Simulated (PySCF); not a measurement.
Data sheet of OY (SMILES [O]=[Y], multiplicity 2)

**Molecular properties.** Dipole moment: 5.05 D (M06-2X/def2-TZVPD, PySCF) [1]. Dipole moment: 4.36 D (PBE/def2-TZVPD, PySCF) [2]. Dipole moment: 4.50 D (PBE/def2-TZVPD, PySCF) [1]. Dipole moment: 4.61 D (r2SCAN/def2-TZVPD, PySCF) [1]. Dipole moment: 4.75 D (ωB97X/def2-TZVPD, PySCF) [2]. Mean static polarisability: 100 bohr³ (M06-2X/def2-TZVPD, PySCF) [1]. Mean static polarisability: 127 bohr³ (PBE/def2-TZVPD, PySCF) [2]. Mean static polarisability: 127 bohr³ (PBE/def2-TZVPD, PySCF) [1]. Mean static polarisability: 127 bohr³ (r2SCAN/def2-TZVPD, PySCF) [1]. Mean static polarisability: 144 bohr³ (ωB97X/def2-TZVPD, PySCF) [2].

[1] gas phase, geometry PBE-D3(BJ)/def2-TZVPD. [2] gas phase, geometry PBE0-D3(BJ)/def2-TZVPD.

Read each number with its level of theory.
